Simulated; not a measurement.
Input:

Input:
```yaml
crystal:
  lattice:
    - [3.7911228455, 0.0, 0.0]
    - [-1.8955614227, 3.2832086931, 0.0]
    - [0.0, 0.0, 46.0]
  periodic: [true, true, false]
  atoms:
    - { symbol: As, position: [0.3333333333, 0.6666666667, 0.3918531963] }
    - { symbol: Ge, position: [0.6666666667, 0.3333333333, 0.4165485535] }
    - { symbol: As, position: [0.6666666667, 0.3333333333, 0.4693597603] }
    - { symbol: Ti, position: [0.0, 0.0, 0.5] }
    - { symbol: As, position: [0.3333333333, 0.6666666667, 0.5306402397] }
    - { symbol: Ge, position: [0.3333333333, 0.6666666667, 0.5834514465] }
    - { symbol: As, position: [0.6666666667, 0.3333333333, 0.6081468037] }
kpoints:
  mp_grid: { grid: [18, 18, 1] }
basis: { xc_grid: 2 }
hamiltonian:
  xc: pbe
  pseudopotentials: { kind: paw }
scf:
  occupations: { method: gaussian, width: 0.05 }
relax:
  f_tol: 0.002
  max_steps: 80
  cell: { stress_2d_tol: 0.01 }
output:
  eigenvalues: true
```

Output (shortened):

```
Pseudopotential: As, paw, valence charge 15
Pseudopotential: Ge, paw, valence charge 14
Pseudopotential: Ti, paw, valence charge 12
Functional definition: PBE
Crystal: 7 atoms, lattice volume = 572.564 Å³
Basis set: ecut = 420 eV, 11205 PW (Γ), exchange–correlation on 54×54×640 points (8 copies of the dense FFT grid, shifted against one another)
Bands: 60, of which v1, the nominal top of the filled ones, is band 50 counted from 1 (49 counted from 0)
Symmetry: 12 space group operations
Space group: P-3m1 (ITA 164), of the structure as read, at distance tolerance 8.3e-5 Å
k-points: 37 of 324
SCF iter   1: F=—  HF=-30515.545180 eV  |F-HF|=—  |Δ(HF+E_count)|=         —  Δρ=1.95e-3  dr2=1.34e-1  ethr=1.77e-3  ⟨swp⟩=10.0  Hψ=10278  notcnv=0  defer=25
preconditioner: auto → LDOS
SCF iter   2: F=—  HF=-30515.532688 eV  |F-HF|=—  |Δ(HF+E_count)|=   1.25e-2  Δρ=9.42e-4  dr2=1.42e-2  ethr=1.34e-4  ⟨swp⟩=3.1  Hψ=3706  notcnv=0  defer=110
SCF iter   3: F=—  HF=-30515.530538 eV  |F-HF|=—  |Δ(HF+E_count)|=   2.15e-3  Δρ=2.16e-4  dr2=1.70e-3  ethr=1.42e-5  ⟨swp⟩=3.0  Hψ=3331  notcnv=0  defer=110
SCF iter   4: F=—  HF=-30515.530418 eV  |F-HF|=—  |Δ(HF+E_count)|=   1.20e-4  Δρ=6.08e-5  dr2=6.78e-5  ethr=1.70e-6  ⟨swp⟩=2.9  Hψ=2946  notcnv=0  defer=110
SCF iter   5: F=—  HF=-30515.530433 eV  |F-HF|=—  |Δ(HF+E_count)|=   1.50e-5  Δρ=2.15e-5  dr2=1.07e-5  ethr=6.78e-8  ⟨swp⟩=3.0  Hψ=3503  notcnv=0  defer=110
SCF iter   6: F=—  HF=-30515.530434 eV  |F-HF|=—  |Δ(HF+E_count)|=   1.12e-6  Δρ=7.75e-6  dr2=6.23e-7  ethr=1.07e-8  ⟨swp⟩=2.5  Hψ=3038  notcnv=0  defer=110
SCF iter   7: F=-30515.530435 eV  HF=-30515.530434 eV  |F-HF|=7.25e-8  |Δ(HF+E_count)|=   5.00e-7  Δρ=3.07e-6  dr2=5.10e-8  ethr=1.00e-10  ⟨swp⟩=17.7  Hψ=12212  notcnv=0
SCF 1 converged in 7 iterations: F = -30515.530435 eV  dr2 = 5.10e-8
relax step   1: F+E_penalty+E_count = -30515.53043453 eV  Δ(F+E_penalty+E_count) = +0.000e0 eV  max|allowed force component| = 4.140e-3 eV/Å  Δτ_max = 0.0000 Å  P = +0.050 N/m  Ω = 572.564 Å³  fix = [c, alpha, beta]  reactions: c +0.000 N/m  (7 SCF iters, dr2 …
Crystal: 7 atoms, lattice volume = 572.916 Å³
iter 1 solved again at ethr=1.07e-8 eV; its pass at ethr=3.10e-3 eV (dr2=1.07e-5 eV) is discarded
SCF iter   1: F=—  HF=-30515.530414 eV  |F-HF|=—  |Δ(HF+E_count)|=         —  Δρ=5.82e-5  dr2=1.04e-5  ethr=1.07e-8  ⟨swp⟩=3.1  Hψ=11232  notcnv=0
preconditioner: auto → LDOS
SCF iter   2: F=—  HF=-30515.530389 eV  |F-HF|=—  |Δ(HF+E_count)|=   2.57e-5  Δρ=1.14e-5  dr2=1.70e-6  ethr=1.04e-8  ⟨swp⟩=3.1  Hψ=4235  notcnv=0
SCF iter   3: F=—  HF=-30515.530433 eV  |F-HF|=—  |Δ(HF+E_count)|=   4.46e-5  Δρ=4.18e-6  dr2=4.90e-7  ethr=1.70e-9  ⟨swp⟩=2.9  Hψ=3432  notcnv=0
SCF iter   4: F=—  HF=-30515.530433 eV  |F-HF|=—  |Δ(HF+E_count)|=   1.34e-8  Δρ=1.51e-6  dr2=1.96e-8  ethr=4.90e-10  ⟨swp⟩=3.1  Hψ=3255  notcnv=0
SCF iter   5: F=-30515.530433 eV  HF=-30515.530433 eV  |F-HF|=3.49e-9  |Δ(HF+E_count)|=   6.94e-9  Δρ=3.87e-7  dr2=8.98e-10  ethr=1.56e-12  ⟨swp⟩=7.0  Hψ=12947  notcnv=0
SCF 2 converged in 5 iterations: F = -30515.530433 eV  dr2 = 8.98e-10
relax step   2: F+E_penalty+E_count = -30515.53043308 eV  Δ(F+E_penalty+E_count) = +1.445e-6 eV  max|allowed force component| = 3.294e-3 eV/Å  Δτ_max = 0.0016 Å  P = +0.015 N/m  Ω = 572.916 Å³  energy of the carried Pulay correction = -1.402e-5 eV  fix = [c, …
Crystal: 7 atoms, lattice volume = 572.909 Å³
iter 1 solved again at ethr=5.01e-9 eV; its pass at ethr=3.10e-3 eV (dr2=5.01e-6 eV) is discarded
SCF iter   1: F=—  HF=-30515.530462 eV  |F-HF|=—  |Δ(HF+E_count)|=         —  Δρ=3.07e-5  dr2=4.99e-6  ethr=5.01e-9  ⟨swp⟩=3.0  Hψ=9437  notcnv=0
preconditioner: auto → LDOS
SCF iter   2: F=—  HF=-30515.530436 eV  |F-HF|=—  |Δ(HF+E_count)|=   2.60e-5  Δρ=6.79e-6  dr2=3.31e-7  ethr=4.99e-9  ⟨swp⟩=2.0  Hψ=2807  notcnv=0
SCF iter   3: F=—  HF=-30515.530436 eV  |F-HF|=—  |Δ(HF+E_count)|=   2.73e-7  Δρ=2.15e-6  dr2=1.45e-7  ethr=3.31e-10  ⟨swp⟩=3.0  Hψ=4618  notcnv=0
SCF iter   4: F=—  HF=-30515.530436 eV  |F-HF|=—  |Δ(HF+E_count)|=   1.81e-8  Δρ=1.20e-6  dr2=2.22e-8  ethr=1.45e-10  ⟨swp⟩=2.3  Hψ=2750  notcnv=0
SCF iter   5: F=—  HF=-30515.530436 eV  |F-HF|=—  |Δ(HF+E_count)|=  4.37e-10  Δρ=3.42e-7  dr2=4.10e-9  ethr=2.22e-11  ⟨swp⟩=2.9  Hψ=3253  notcnv=0
SCF iter   6: F=-30515.530436 eV  HF=-30515.530436 eV  |F-HF|=1.62e-9  |Δ(HF+E_count)|=   5.32e-9  Δρ=9.87e-8  dr2=1.10e-10  ethr=1.00e-12  ⟨swp⟩=6.4  Hψ=11412  notcnv=0
SCF 3 converged in 6 iterations: F = -30515.530436 eV  dr2 = 1.10e-10
relax step   3: F+E_penalty+E_count = -30515.53043593 eV  Δ(F+E_penalty+E_count) = -2.844e-6 eV  max|allowed force component| = 1.634e-3 eV/Å  Δτ_max = 0.0010 Å  P = +0.001 N/m  Ω = 572.909 Å³  energy of the carried Pulay correction = -1.374e-5 eV  fix = [c, …
Crystal: 7 atoms, lattice volume = 572.909 Å³
iter 1 solved again at ethr=4.65e-7 eV; its pass at ethr=3.10e-3 eV (dr2=4.65e-4 eV) is discarded
SCF iter   1: F=—  HF=-30515.527935 eV  |F-HF|=—  |Δ(HF+E_count)|=         —  Δρ=5.73e-5  dr2=3.95e-7  ethr=4.65e-7  ⟨swp⟩=5.6  Hψ=18509  notcnv=0
preconditioner: auto → LDOS
SCF iter   2: F=—  HF=-30515.530452 eV  |F-HF|=—  |Δ(HF+E_count)|=   2.52e-3  Δρ=1.07e-6  dr2=1.53e-8  ethr=3.95e-10  ⟨swp⟩=4.3  Hψ=5744  notcnv=0
SCF iter   3: F=—  HF=-30515.530452 eV  |F-HF|=—  |Δ(HF+E_count)|=   2.15e-7  Δρ=6.90e-7  dr2=5.77e-9  ethr=1.53e-11  ⟨swp⟩=3.0  Hψ=4635  notcnv=0
SCF iter   4: F=—  HF=-30515.530452 eV  |F-HF|=—  |Δ(HF+E_count)|=   1.04e-7  Δρ=2.36e-7  dr2=9.11e-10  ethr=5.77e-12  ⟨swp⟩=2.6  Hψ=4117  notcnv=0
SCF iter   5: F=—  HF=-30515.530452 eV  |F-HF|=—  |Δ(HF+E_count)|=   8.77e-8  Δρ=9.44e-8  dr2=1.00e-10  ethr=9.11e-13 (applied; sched 1.00e-12)  ⟨swp⟩=3.0  Hψ=4508  notcnv=0
SCF iter   6: F=—  HF=-30515.530452 eV  |F-HF|=—  |Δ(HF+E_count)|=   1.73e-8  Δρ=1.88e-8  dr2=7.19e-12  ethr=1.00e-13 (applied; sched 1.00e-12)  ⟨swp⟩=3.0  Hψ=4728  notcnv=0
SCF iter   7: F=-30515.530452 eV  HF=-30515.530452 eV  |F-HF|=8.22e-10  |Δ(HF+E_count)|=   1.55e-9  Δρ=6.01e-9  dr2=3.65e-13  ethr=1.00e-12  ⟨swp⟩=7.6  Hψ=13614  notcnv=0
SCF 4 converged in 7 iterations: F = -30515.530452 eV  dr2 = 3.65e-13
relax step   4: F+E_penalty+E_count = -30515.53045201 eV  Δ(F+E_penalty+E_count) = -1.608e-5 eV  max|allowed force component| = 1.639e-3 eV/Å  Δτ_max = 0.0000 Å  P = +0.001 N/m  Ω = 572.909 Å³  fix = [c, alpha, beta]  reactions: c +0.000 N/m  stress off …
basis re-selected at this cell: Δ(F+E_penalty+E_count) = -1.608e-5 eV, ΔP =  0.000 N/m vs the last step
the relaxation is at rest under the 12 symmetry operations that the run kept from its start: a minimum is not shown …
SCF converged after 7 iterations
Free energy (F): -30515.530452 eV
Harris-Foulkes:  -30515.530452 eV  (|F-HF|=8.22e-10)
Internal energy: -30515.527061 eV  (E = F + TS)
E sigma→0 (E₀):  -30515.528757 eV
Entropy (-TS):   -0.003391 eV (-0.484 meV/atom)
Fermi energy:    -4.659077 eV
--- Per-component energies (eV) ---
  E_band       = -2863.241703
  E_kinetic    = 903.725832
  E_local      = -554576.563918  (includes V_loc(G=0)·N_el)
  E_nonlocal   = -1837.802181
  E_hartree    = 276540.210864
  E_xc         = -564.061425
  E_vxc        = -566.159249  (∫ρ·V_xc dr)
  E_paw        = -12427.224086  (= ΣΔE_a)
  E_vpaw       = 133.135372  (= ΣTr[D̂ρ^β])
  E_aug_tail   = 0.000697  (compensation charges beyond the density's cutoff)
  E_ewald      = 261446.187157
  E_smearing   = -0.003391  (= −TS)
  E_closure    = 0.000000  (closes the sum)
  Σ components = -30515.530452   (vs F -30515.530452, Δ=0.00e0)
  [band-id]    e_kinetic+e_local+e_nonlocal+2·e_hartree+e_vxc+e_vpaw+e_augmentation_tail = -2863.241720   (vs E_band -2863.241703, Δ=-1.63e-5)
--- Forces (eV/Å), atoms counted from 1 ---
  atom   1  As     0.00000000     0.00000000     0.00163865
  atom   2  Ge     0.00000000     0.00000000    -0.00116166
  atom   3  As     0.00000000     0.00000000    -0.00092681
  atom   4  Ti     0.00000000     0.00000000     0.00000000
  atom   5  As     0.00000000     0.00000000     0.00092681
  atom   6  Ge     0.00000000     0.00000000     0.00116166
  atom   7  As     0.00000000     0.00000000    -0.00163865
  max |Σ_I F_I| component: 6.36e-18 eV/Å
--- 2D stress c σ (N/m, compression-positive) ---
        0.001107       0.000000       0.000000
        0.000000       0.001107       0.000000
        0.000000       0.000000       0.000000
  P = ½ c Tr σ = 0.0011 N/m
--- Band table (eV; the first three rows and the last of 37) ---
  k-point 0: bands = ["-62.0460", "-40.2568", "-40.2568", "-40.2568", "-40.2568", "-40.2114", "-40.2114", "-40.2114", "-40.2114", "-40.1958", "-40.1958", "-39.8060", "-39.8044", "-39.7888", "-39.7888", "-39.7818", "-39.7818", "-39.7199", "-39.7199", …
  k-point 1: bands = ["-62.0460", "-40.2568", "-40.2568", "-40.2568", "-40.2568", "-40.2114", "-40.2114", "-40.2114", "-40.2114", "-40.1957", "-40.1957", "-39.8059", "-39.8043", "-39.7891", "-39.7888", "-39.7818", "-39.7817", "-39.7198", "-39.7197", …
  k-point 2: bands = ["-62.0457", "-40.2568", "-40.2568", "-40.2565", "-40.2565", "-40.2115", "-40.2115", "-40.2114", "-40.2114", "-40.1956", "-40.1956", "-39.8057", "-39.8042", "-39.7897", "-39.7886", "-39.7817", "-39.7813", "-39.7193", "-39.7192", …
  k-point 36: bands = ["-62.0429", "-40.2554", "-40.2554", "-40.2550", "-40.2550", "-40.2119", "-40.2119", "-40.2119", "-40.2119", "-40.1941", "-40.1941", "-39.8030", "-39.8030", "-39.7882", "-39.7882", "-39.7853", "-39.7821", "-39.7173", "-39.7130", …
  ° read free of the cell's end (the report's vacuum.weakly_bound_levels)
--- Relaxed structure (3 steps of the walk, 3 accepted, 1 SCFs on fresh bases) ---
  F+E_penalty+E_count = -30515.53045201 eV   max|allowed force component| = 1.639e-3 eV/Å   (the final SCF, on the basis selected at the relaxed cell)
  cell:  # Å, volume = 572.9094 Å³
    - [3.7922656656878706, -2.887618264633498e-11, 2.401093849191293e-85]
    - [-1.8961328328189277, 3.284198404399639, -3.304930561423709e-85]
    - [2.9133932495106466e-84, -2.948385446794533e-84, 46.0]
  atoms:
    - { symbol: As, position: [0.3333333333333333, 0.6666666666666665, 0.39186495447232556] }
    - { symbol: Ge, position: [0.6666666666666665, 0.3333333333333332, 0.41656395506162974] }
    - { symbol: As, position: [0.6666666666666665, 0.3333333333333332, 0.4693815292448504] }
    - { symbol: Ti, position: [0.0, 0.0, 0.4999999999999999] }
    - { symbol: As, position: [0.3333333333333333, 0.6666666666666665, 0.5306184707551495] }
    - { symbol: Ge, position: [0.3333333333333333, 0.6666666666666665, 0.5834360449383701] }
    - { symbol: As, position: [0.6666666666666665, 0.3333333333333332, 0.6081350455276742] }
```

Cost: roughly 6 core-minutes on shared cores.

The layer was typed in or built on a layer type; whether it exists free-standing was not checked. Symmetry was held in the PBE relaxation; its stability against distortions is not shown here. No spin polarisation was allowed. Scalar-relativistic: spin–orbit coupling is off unless named, which matters more the heavier the elements.

Potentials: the later of the program's two PAW sets.

The program is a plane-wave DFT code.
